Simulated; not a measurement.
An input:

Input:
```yaml
crystal:
  lattice:
    - [2.4667630287, 1.422686371, 0.0]
    - [-2.4667630287, 1.422686371, 0.0]
    - [-1.6414891993, 0.0, 2.3253973749]
  atoms:
    - { symbol: Si, position: [0.5, 0.5, 0.0] }
    - { symbol: C, position: [0.0, 0.0, 0.5] }
kpoints:
  mp_grid: { grid: [17, 17, 17] }
hamiltonian:
  xc: r2scan
  pseudopotentials: { kind: paw }
scf:
  occupations: { method: gaussian, width: 0.05 }
relax:
  f_tol: 0.002
  max_steps: 60
  cell: { stress_tol: 0.03 }
output: { eigenvalues: true }
```

How many symmetry operations and irreducible k-points will the run report?

4 operations, 1305 of 4913 k-points.

With a cutoff of 500 eV, how many plane waves at Γ?

411.

It took very roughly 2.6 core-minutes on shared server cores.

The structure is rock salt (Fm-3m) only within a loose tolerance: the input lattice is slightly distorted to monoclinic, so the run finds far fewer symmetry operations than ideal cubic rock salt has. This is a known high-pressure phase of the composition, computed here at zero pressure and temperature. The r²SCAN relaxation kept the symmetry of its start; whether a distortion lowers the energy is not shown. Its formation energy is positive at this level, so at zero pressure it is not stable against the elements.

Potentials: the later of the program's two PAW sets.

The program is a plane-wave DFT code.
